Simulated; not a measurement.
# Is this Mg2B3 stable against decomposition?

Computed with DFT PBE, scalar-relativistic, plane waves, PAW. All cells share a 420 eV cutoff and Γ-centred k meshes spaced at most about 0.3 Å⁻¹ (about 0.25 or finer for metals, 2π included). No spin polarisation.

Energies over the elements count from the elements' standard structures at the same level, with no fitted energy shifts.

These are static total energies at zero pressure.

The competitors are the elements and 3 reference phases of this chemical system (from databases or known types: MgB2, MgB4, MgB7), relaxed at the same level; other known phases may be missing.

The candidate was reached from: Ti2H3 type (P4_2/mcm).

```
Mg B
1.0
     6.70778    0.00000    0.00000
     0.00000    6.70778    0.00000
     0.00000    0.00000    3.14264
Mg B
4 6
Cartesian
  5.0541 1.6536 0.0000
  1.6536 5.0541 0.0000
  1.6536 1.6536 1.5713
  5.0541 5.0541 1.5713
  3.3539 0.0000 2.3570
  3.3539 0.0000 0.7857
  0.0000 3.3539 2.3570
  0.0000 3.3539 0.7857
  0.0000 0.0000 2.3570
  0.0000 0.0000 0.7857
```

The lowest competing mixture at this composition:

```tsv
phase	space group	source	share of atoms	ΔE_f (eV/atom)
Mg	-	element	0.1000	-0.0019
MgB2	P6/mmm (No. 191)	Materials Project	0.9000	-0.131
```

The lowest database cell of Mg (-0.0019) lies slightly below the reference, hence the non-zero entry.

Task: What are the hull's energy here, the candidate's formation energy and its margin?

Result: The hull lies at -0.118 eV/atom, the weighted sum of the last column. The candidate has 0.214 eV/atom, which is 0.33 eV/atom above it. The candidate matches no cell in the subsets of the Crystallography Open Database and the Materials Project at hand. The margin is far too high for a likely synthesis. It holds B–B chains (shortest 1.57 Å).
